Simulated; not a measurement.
ZrCl2 (R3m), relaxed and computed with several functionals (plane waves, PAW).

| functional | a (Å) | c (Å) | V (Å³/atom) | gap (eV) | ΔH_f (eV/atom) |
|---|---|---|---|---|---|
| PBE | 3.414 | 22.523 | 25.25 | 0.90 | -1.68 |
| LDA | ___ | ___ | ___ | ___ | ___ |
| r²SCAN | 3.405 | 20.223 | 22.56 | 1.04 | -1.89 |
| r²SCAN+D4 | 3.396 | 19.696 | 21.86 | 1.04 | -1.91 |

Problem. Fill in the missing entries.

Solution. 
- LDA, a (Å): 3.335
- LDA, c (Å): 18.876
- LDA, V (Å³/atom): 20.20
- LDA, gap (eV): 0.79
- LDA, ΔH_f (eV/atom): -1.80

Relaxed far from the usual cell of the phase: ZrCl2, R3m (Zr on 3a, Cl on 3a, Cl on 3a) with PBE. Standing as an ambient phase not checked: ZrCl2, R3m (Zr on 3a, Cl on 3a, Cl on 3a). Weakly bound layers, chains or molecules computed without a dispersion correction, so cells and soft constants are ill determined: ZrCl2, R3m (Zr on 3a, Cl on 3a, Cl on 3a) with PBE; ZrCl2, R3m (Zr on 3a, Cl on 3a, Cl on 3a) with LDA; ZrCl2, R3m (Zr on 3a, Cl on 3a, Cl on 3a) with r²SCAN. All cells were relaxed under the symmetry of their starts (and spin orders); stability against distortions was not tested throughout. Rows with no word on spin ran without spin polarisation. Spin–orbit coupling is left out wherever it is not named.

Potentials: the later of the program's two PAW sets.

The program is a plane-wave DFT code.

Formation energies count from the lowest solids of the elements computed at the same level, not from gases.
